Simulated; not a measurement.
# Ga4AsN3 and its competing phases

The calculation used an electronic-structure code, DFT PBE, scalar-relativistic, plane waves, PAW. Settings: cutoff 420 eV, Γ-centred meshes spaced at most about 0.3 Å⁻¹, and about 0.25 Å⁻¹ or finer for metals (2π included), Gaussian smearing. No spin polarisation.

Formation energies are uncorrected and refer to the elements' standard structures at the same level (N₂ as a molecule).

All energies are static (0 K, no zero-point motion). The reference form of As is held partly by dispersion forces, which this level lacks.

The competitors are the elements and 4 reference phases of this chemical system (from databases or known types: Ga2AsN, Ga3As, GaAs, GaN), relaxed at the same level; other known phases may be missing.

The candidate was reached from: As and N ordered on zinc blende sites.

```
Ga As N
1.0
     4.85964    0.00000    0.00000
     0.00000    4.85964    0.00000
     0.00000    0.00000    4.85964
Ga As N
4 1 3
Direct
  0.27293 0.72706 0.27293
  0.27293 0.27293 0.72706
  0.72706 0.72706 0.72706
  0.72706 0.27293 0.27293
  0.00000 0.00000 0.00000
  0.00000 0.50000 0.50000
  0.50000 0.50000 0.00000
  0.50000 0.00000 0.50000
```

Problem. Where does it stand against these competitors?

Solution. Not stable. Its formation energy is -0.131 eV/atom. The lowest competing mixture at this composition is this:

```tsv
phase	space group	source	share of atoms	ΔE_f (eV/atom)
GaAs	F-43m (No. 216)	COD	0.2500	-0.352
GaN	P6_3mc (No. 186)	Materials Project	0.7500	-0.443
```

The mixture lies at -0.420 eV/atom, and the candidate lies 0.29 eV/atom above it. The candidate matches no cell in the subsets of the Crystallography Open Database and the Materials Project at hand. The margin is far too high for a likely synthesis.
